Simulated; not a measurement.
Property card for SnSe

SnSe:
```xyz
6
Lattice="4.2409 0.0000 0.0000 -2.1205 3.6727 0.0000 0.0000 0.0000 10.3674" Properties=species:S:1:pos:R:3 pbc="T T T"
Sn     1.4144     0.0000     3.4558
Sn    -0.7072     1.2249     6.9116
Sn     1.4133     2.4479     0.0000
Se     1.4136     0.0000     8.6395
Se    -0.7068     1.2242     1.7279
Se     1.4136     2.4485     5.1837
```

Space group Fm-3m (No. 225), rock salt; conventional cell a = b = c = 5.994 Å, α = β = γ = 90.00°.

Method: r²SCAN+D4 in a plane-wave PAW code. The cell and atoms are relaxed at this level. Other levels are named where they apply.

Cell and energy:

```yaml
volume_per_atom: 26.91 Å³
density: 6.10 g/cm³
Formation energy from the elements (no fitted shifts): -0.43 eV/atom
```

Electronic structure:

```yaml
electronic_character: no gap, with almost no states at the Fermi level (zero-gap or semimetallic)
Density of states at the Fermi level: 0.00 states/eV per atom (mean over ±0.08 eV)
HSE06 gap on the r²SCAN+D4 cell: 0.45 eV (a hybrid on a coarse mesh can open a false gap in a semimetal)
Gap with spin–orbit coupling: about 0.25 eV on the mesh and path
```

Mechanics:

```yaml
Bulk modulus (Birch–Murnaghan fit): 46.6 GPa
Pressure derivative B′: 7.5
```

Shape and atoms were relaxed at each volume in the lower symmetry P3_121, which lets the atoms leave their rock-salt sites. The high B′ may come from such distortions in the stretched cells, so neither value is a safe one for ideal rock salt.

Charges:

```yaml
bader_charges: Sn +0.92, Se -0.92 e
```

The start of the workflow was typed in or built on a structure type; the Crystallography Open Database files this formula in space group No. 225, but the cells were not matched. It is not the phase usual at ambient conditions (space group No. 62). The cell was relaxed with r²SCAN+D4 under the symmetry of its start; its stability against distortions is not shown here. Point labels and valley counts follow the cell and symmetry of the run, lower than the named group. The references are the lowest solids computed at this level, not always the standard phases. Spin–orbit coupling is left out wherever it is not named.

Potentials: the later of the program's two PAW sets.
